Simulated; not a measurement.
Zr (bcc (W type), Im-3m) under volume change, r²SCAN (plane waves, PAW), scaled uniformly.

| V (Å³/atom) | E − E(relaxed) (meV/atom) | P (GPa) |
|---|---|---|
| 20.907 | 57.5 | 9.40 |
| 21.596 | 24.7 | 5.94 |
| 22.285 | 6.0 | 2.82 |
| 22.974 | 0.0 | 0.00 |
| 23.663 | 5.5 | -2.52 |
| 24.353 | (withheld) | (withheld) |
| 25.042 | (withheld) | (withheld) |

Q: Some entries are withheld; supply them.

A: 
- 24.353, E − E(relaxed) (meV/atom): 21.3
- 24.353, P (GPa): -4.77
- 25.042, E − E(relaxed) (meV/atom): 46.2
- 25.042, P (GPa): -6.76

Q: What does a third-order Birch–Murnaghan fit give for V₀, B₀ and B′?

A: V₀ = 22.98 Å³/atom, B₀ = 88.4 GPa, B′ = 2.6.

This is a known high-temperature phase of the composition, computed here at zero pressure and temperature. The cell was relaxed with r²SCAN under the symmetry of its start. At this level the phase is mechanically unstable. No spin polarisation was allowed.

Potentials: the earlier of the program's two PAW sets.
